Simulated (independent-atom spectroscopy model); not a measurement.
## Simulated characterisation of BaBr₂

Density 4.845 g/cm³ (from a cell in the Crystallography Open Database); formula mass 297 g/mol; mass fractions Ba 46.2 %, Br 53.8 %.

**X-ray fluorescence.** Simulated primary fluorescence of a thick homogeneous sample (Sherman equation, xraylib cascade cross sections); no secondary enhancement or detector response. Only a fixed set of main lines is modelled (Kα, Kβ; from Sc Lℓ, Lη, Lα, Lβ1-4,6,15, Lγ1-3; from Gd Mα and Mβ, which are rough), and Siegbahn partners within 80 eV are merged at their weighted mean. Lines under 1 keV or 0.3 % are left out.

Conditions: 15 keV photons, incidence 45°, take-off 45° from the surface.

```csv
energy (keV),assignment,relative intensity,depth (μm)
4.465,"Ba Lα1,2",1.2,3.1
4.827,Ba Lβ1,0.83,3.6
4.897,"Ba Lβ3,4",0.45,3.7
11.908,"Br Kα1,2",100.0,9.1
13.290,"Br Kβ1,3",17.2,10
13.469,Br Kβ2,1.3,10
```

The depth is the 1/e sampling depth of each line in this geometry.

**Electron-excited X-ray lines.** Line intensities are computed for a thin foil, without absorption or detector efficiency. Only a fixed set of main lines is modelled (Kα, Kβ; from Sc Lℓ, Lη, Lα, Lβ1-4,6,15, Lγ1-3; from Gd Mα and Mβ, which are rough), and Siegbahn partners within 80 eV are merged at their weighted mean. Lines under 0.5 % are left out.

Conditions: 80 keV beam, spectrum up to 20 keV.

```csv
energy (keV),assignment,relative intensity
1.293,Br Lℓ,4.3
1.339,Br Lη,1.6
1.481,"Br Lα1,2",100.0
1.523,Br Lβ6,0.50
1.526,Br Lβ1,42.9
1.598,"Br Lβ3,4",5.8
3.954,Ba Lℓ,1.6
4.465,"Ba Lα1,2",40.2
4.827,Ba Lβ1,17.8
4.897,"Ba Lβ3,4",7.0
5.157,"Ba Lβ2,15",6.4
5.531,Ba Lγ1,2.9
5.804,"Ba Lγ2,3",1.6
11.908,"Br Kα1,2",53.5
13.290,"Br Kβ1,3",8.2
13.469,Br Kβ2,0.61
```

**Electron mean free paths.** Computed with TPP-2M (inelastic) and free-atom Dirac partial waves (elastic, transport); the effective attenuation length for overlayers is L = λ(1 − 0.738 ω) with albedo ω = λ/(λ + λ_tr). The TPP-2M gap parameter is set to 0, which shortens the paths if the solid is an insulator. Both formulas are extrapolated above 2 keV.

TPP-2M valence count per formula unit: 16; free-electron plasmon energy 14.7 eV.

```csv
energy (eV),inelastic λ (nm),elastic (nm),transport (nm),albedo,attenuation length (nm)
100,0.546,0.428,1.80,0.233,0.452
180,0.721,0.569,1.91,0.273,0.575
458,1.31,0.869,3.25,0.286,1.03
700,1.77,1.07,4.84,0.268,1.42
1000,2.32,1.29,7.19,0.244,1.90
1200,2.67,1.43,8.98,0.229,2.22
5000,8.47,3.27,62.1,0.120,7.72
8000,12.6,4.43,126,0.090,11.7
```

**Photoelectron survey.** Simulated survey. Each area is atoms × Dirac-Hartree-Slater cross section × dipole angular factor (unpolarised light) × TPP-2M mean free path, with flat transmission and tabulated elemental binding energies, so there are no chemical shifts. The TPP-2M gap parameter is set to 0, which shortens the paths if the solid is an insulator. Listed are full shells bound by more than 14 eV, with kinetic energy above 150 eV and area above 1 % of the strongest (a doublet is listed only if both partners pass the cuts on binding and kinetic energy, and then whole if its stronger partner passes 1 %); Auger lines and the 2s levels of N, O and F are left out, and shallow levels are bands in real solids.

Conditions: photon energy 1486.7 eV, 54.7° between source and analyser.

```
binding energy (eV)  assignment  relative intensity
               14.8    Ba 5p3/2                 2.8
               17.0    Ba 5p1/2                 1.4
               27.0       Br 4s                 2.5
               30.3       Ba 5s                 1.4
               69.0    Br 3d5/2                22.4
               70.0    Br 3d3/2                15.4
               89.9    Ba 4d5/2                22.9
               92.6    Ba 4d3/2                15.9
              178.6    Ba 4p3/2                17.1
              182.0    Br 3p3/2                41.6
              189.0    Br 3p1/2                21.5
              192.0    Ba 4p1/2                 8.3
              253.5       Ba 4s                 6.8
              257.0       Br 3s                18.6
              780.5    Ba 3d5/2               100.0
              795.7    Ba 3d3/2                68.0
             1063.0    Ba 3p3/2                32.7
             1137.0    Ba 3p1/2                13.2
             1293.0       Ba 3s                 6.5
```
